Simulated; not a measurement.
Starting cell, TlCl (CsCl type):

```yaml
crystal:
  lattice:
    - [3.90006, 0.00000, 0.00000]
    - [0.00000, 3.90006, 0.00000]
    - [0.00000, 0.00000, 3.90006]
  atoms:
    - { symbol: Tl, position: [0.00000, 0.00000, 0.00000] }
    - { symbol: Cl, position: [0.50000, 0.50000, 0.50000] }
```

The atoms are displaced by Q × the pattern below (from a DFPT mode at Γ, largest move 1; Q in Å), at fixed cell. It is one choice among 3 degenerate patterns.

```json
[
 {"atom": "Tl1", "x": "0.000", "y": "0.000", "z": "0.173"},
 {"atom": "Cl2", "x": "0.000", "y": "0.000", "z": "-1.000"}
]
```

Calculation: PBE (plane waves to 420 eV, PAW, scalar-relativistic). k mesh 9×9×9 (Γ-centred), Fermi-Dirac smearing 0.05 eV. Energies are smeared free energies. Stress and pressure are positive under compression. Spin-orbit coupling is left out, though Tl is heavy. TlCl was relaxed with its symmetry unable to fall. The zero of ΔE is the undisplaced structure.

### Question
Estimate the ΔE (meV/cell) and P (GPa) for Q (Å) = -0.233, -0.187, -0.093, -0.047, 0.047, 0.093.

### Answer
```
Q (Å)   ΔE (meV/cell)  P (GPa)
------  -------------  -------
-0.233            3.6     0.38
-0.187            1.8     0.24
-0.093            0.3     0.06
-0.047            0.1     0.01
0.047             0.1     0.01
0.093             0.3     0.06
```

(A displaced cell: forces are minus the slopes of the energy, force constants its curvatures, and phonons follow from these.)
